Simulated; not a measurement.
Input file for the program:

Input:
```yaml
crystal:
  lattice:
    - [-1.2422685905, 1.2422685905, 5.6412798276]
    - [1.2422685905, -1.2422685905, 5.6412798276]
    - [1.2422685905, 1.2422685905, -5.6412798276]
  atoms:
    - { symbol: B, position: [0.75, 0.25, 0.5] }
    - { symbol: C, position: [0.8438908825, 0.8438908825, 0.0] }
    - { symbol: C, position: [0.1561091175, 0.1561091175, 0.0] }
    - { symbol: C, position: [0.5, 0.5, 0.0] }
    - { symbol: C, position: [0.4199308972, 0.9199308972, 0.5] }
    - { symbol: C, position: [0.0800691028, 0.5800691028, 0.5] }
kpoints:
  mp_grid: { grid: [23, 23, 23] }
basis: { xc_grid: 2 }
hamiltonian:
  xc: lda
  pseudopotentials: { kind: paw }
scf:
  occupations: { method: gaussian, width: 0.05 }
relax:
  f_tol: 0.002
  max_steps: 60
  cell: { stress_tol: 0.03 }
output: { eigenvalues: true }
```

Output (shortened):

```
basis.fft_grid_basis auto: the FFT boxes are laid along the combinations [[1, 0, 1], [0, 1, 1], [0, 0, 1]] of the cell's own vectors, 2.485, 2.485 and 5.909 Å …
Pseudopotential: B, paw, valence charge 3
Pseudopotential: C, paw, valence charge 4
Functional definition: SPW92
Crystal: 6 atoms, lattice volume = 34.823 Å³
Basis set: ecut = 420 eV, 683 PW (Γ), FFT grids on a1+a3, a2+a3, a3, exchange–correlation on 36×36×80 points (8 copies of the dense FFT grid, shifted against one another)
Bands: 18, of which v1, the nominal top of the filled ones, is band 12 counted from 1 (11 counted from 0)
Symmetry: 8 space group operations
Space group: I-4m2 (ITA 119), of the structure as read, at distance tolerance 3.3e-5 Å
k-points: 936 of 12167 (time reversal used)
SCF 1 converged in 6 iterations: F = -1364.029811 eV  dr2 = 1.85e-8
relax step   1: F+E_penalty+E_count = -1364.02981069 eV  Δ(F+E_penalty+E_count) = +0.000e0 eV  max|allowed force component| = 9.880e-3 eV/Å  Δτ_max = 0.0000 Å  P = -0.017 GPa  Ω = 34.823 Å³  (6 SCF iters, dr2 threshold 1.00e-7 eV, accepted)
Crystal: 6 atoms, lattice volume = 34.824 Å³
SCF 2 converged in 6 iterations: F = -1364.029841 eV  dr2 = 1.46e-13
relax step   2: F+E_penalty+E_count = -1364.02984141 eV  Δ(F+E_penalty+E_count) = -3.072e-5 eV  max|allowed force component| = 1.068e-2 eV/Å  Δτ_max = 0.0001 Å  P = -0.006 GPa  Ω = 34.824 Å³  energy of the carried Pulay correction = -5.218e-6 eV  (6 SCF …
Crystal: 6 atoms, lattice volume = 34.823 Å³
SCF 3 converged in 7 iterations: F = -1364.029852 eV  dr2 = 9.08e-16
relax step   3: F+E_penalty+E_count = -1364.02985199 eV  Δ(F+E_penalty+E_count) = -1.058e-5 eV  max|allowed force component| = 4.532e-3 eV/Å  Δτ_max = 0.0001 Å  P = +0.001 GPa  Ω = 34.823 Å³  energy of the carried Pulay correction = +2.466e-6 eV  (7 SCF …
Crystal: 6 atoms, lattice volume = 34.823 Å³
SCF 4 converged in 7 iterations: F = -1364.029855 eV  dr2 = 7.08e-16
relax step   4: F+E_penalty+E_count = -1364.02985462 eV  Δ(F+E_penalty+E_count) = -2.631e-6 eV  max|allowed force component| = 1.059e-3 eV/Å  Δτ_max = 0.0001 Å  P = +0.002 GPa  Ω = 34.823 Å³  energy of the carried Pulay correction = +4.625e-6 eV  (7 SCF …
Crystal: 6 atoms, lattice volume = 34.823 Å³
SCF 5 converged in 7 iterations: F = -1364.029836 eV  dr2 = 1.76e-16
relax step   5: F+E_penalty+E_count = -1364.02983644 eV  Δ(F+E_penalty+E_count) = +1.818e-5 eV  max|allowed force component| = 1.080e-3 eV/Å  Δτ_max = 0.0000 Å  P = +0.002 GPa  Ω = 34.823 Å³  stress off target by 4.12e-2 GPa  SCF on the basis re-selected at …
Crystal: 6 atoms, lattice volume = 34.822 Å³
SCF 6 converged in 7 iterations: F = -1364.029836 eV  dr2 = 4.02e-15
relax step   6: F+E_penalty+E_count = -1364.02983622 eV  Δ(F+E_penalty+E_count) = +2.172e-7 eV  max|allowed force component| = 4.075e-5 eV/Å  Δτ_max = 0.0000 Å  P = +0.001 GPa  Ω = 34.822 Å³  energy of the carried Pulay correction = -5.912e-7 eV  (7 SCF …
Crystal: 6 atoms, lattice volume = 34.822 Å³
SCF 7 converged in 7 iterations: F = -1364.029841 eV  dr2 = 1.44e-14
relax step   7: F+E_penalty+E_count = -1364.02984130 eV  Δ(F+E_penalty+E_count) = -5.072e-6 eV  max|allowed force component| = 4.135e-5 eV/Å  Δτ_max = 0.0000 Å  P = +0.001 GPa  Ω = 34.822 Å³  stress off target by 1.75e-3 GPa  SCF on the basis re-selected at …
SCF converged after 7 iterations
Stability not checked: this state was not tested for a lower state beside it, because too few of the mixer's solves of this state at the end of the SCF gave a …
Free energy (F): -1364.029841 eV
Harris-Foulkes:  -1364.029841 eV  (|F-HF|=0.00e0)
Internal energy: -1364.029248 eV  (E = F + TS)
E sigma→0 (E₀):  -1364.029544 eV
Entropy (-TS):   -0.000594 eV (-0.099 meV/atom)
Fermi energy:    12.168729 eV
--- Per-component energies (eV) ---
  E_band       = 90.314043
  E_kinetic    = 512.747223
  E_local      = -372.543500  (includes V_loc(G=0)·N_el)
  E_nonlocal   = 152.400167
  E_hartree    = 89.398337
  E_xc         = -274.753780
  E_vxc        = -340.265233  (∫ρ·V_xc dr)
  E_paw        = -531.473264  (= ΣΔE_a)
  E_vpaw       = -40.821329  (= ΣTr[D̂ρ^β])
  E_aug_tail   = 0.000040  (compensation charges beyond the density's cutoff)
  E_ewald      = -940.164467
  E_core_change = 0.359997  (= ΣΔE_core)
  E_smearing   = -0.000594  (= −TS)
  E_closure    = 0.000000  (closes the sum)
  Σ components = -1364.029841   (vs F -1364.029841, Δ=0.00e0)
--- Forces (eV/Å), atoms counted from 1 ---
  atom   1  B      0.00000000     0.00000000     0.00000000
  atom   2  C      0.00000000     0.00000000    -0.00002024
  atom   3  C      0.00000000     0.00000000     0.00002024
  atom   4  C      0.00000000     0.00000000     0.00000000
  atom   5  C      0.00000000     0.00000000    -0.00004135
  atom   6  C      0.00000000     0.00000000     0.00004135
  max |Σ_I F_I| component: 9.37e-17 eV/Å
--- Stress (GPa, compression-positive) ---
        0.000405       0.000000       0.000000
        0.000000       0.000405       0.000000
        0.000000       0.000000       0.001746
  P = ⅓ Tr σ = 0.0009 GPa (0.009 kbar)
--- Band table (eV; the first three rows and the last of 936) ---
  k-point 0: bands = ["-8.4965", "-5.1030", "-3.0627", "5.1601", "5.8666", "7.0377", "7.0377", "8.9505", "8.9505", "12.4477", "13.9378", "13.9378", "17.4030", "17.6311", "18.7608", "18.7608", "19.3650", "21.3592"]
  k-point 1: bands = ["-8.4254", "-5.0361", "-2.9960", "5.1219", "5.7800", "6.9360", "6.9685", "8.7668", "8.8169", "12.2222", "13.6518", "13.7785", "17.7274", "17.9226", "18.6933", "18.9776", "19.6893", "21.6638"]
  k-point 2: bands = ["-8.2125", "-4.8364", "-2.7972", "4.9679", "5.4840", "6.6877", "6.8109", "8.3166", "8.4939", "11.6370", "12.9547", "13.3229", "18.4714", "18.5916", "18.7632", "19.5926", "20.5220", "22.4193"]
  k-point 935: bands = ["-8.2109", "-6.2033", "-0.3045", "0.9553", "6.5932", "6.8266", "9.4122", "9.8028", "10.2114", "10.4833", "12.4421", "12.5775", "17.6552", "17.7514", "19.3543", "20.1925", "21.7976", "21.8448"]
--- Relaxed structure (5 steps of the walk, 5 accepted, 2 SCFs on fresh bases) ---
  F+E_penalty+E_count = -1364.02984130 eV   max|allowed force component| = 4.135e-5 eV/Å   (the final SCF, on the basis selected at the relaxed cell)
  cell:  # Å, volume = 34.8225 Å³
    - [-1.2425740399523597, 1.2425740399523597, 5.638388596256994]
    - [1.2425740399523597, -1.2425740399523597, 5.638388596256994]
    - [1.2425740399523597, 1.2425740399523597, -5.638388596256994]
  atoms:
    - { symbol: B, position: [0.75, 0.2500000000000001, 0.5] }
    - { symbol: C, position: [0.8438702735628172, 0.8438702735628172, 0.0] }
    - { symbol: C, position: [0.15612972643718318, 0.15612972643718318, 0.0] }
    - { symbol: C, position: [0.5000000000000001, 0.5000000000000001, 0.0] }
    - { symbol: C, position: [0.4199402594965316, 0.9199402594965315, 0.5] }
    - { symbol: C, position: [0.08005974050346852, 0.5800597405034685, 0.5] }
```

Cost: roughly 7 core-minutes on shared cores.

The first step of the workflow began from a Materials Project structure, measured or hypothetical; the Crystallography Open Database copy checked does not list it. Whether it is the stable phase at ambient conditions was not checked. The cell was relaxed with LDA under the symmetry of its start; its stability against distortions is not shown here.

Potentials: the later of the program's two PAW sets.

The program is a plane-wave DFT code.
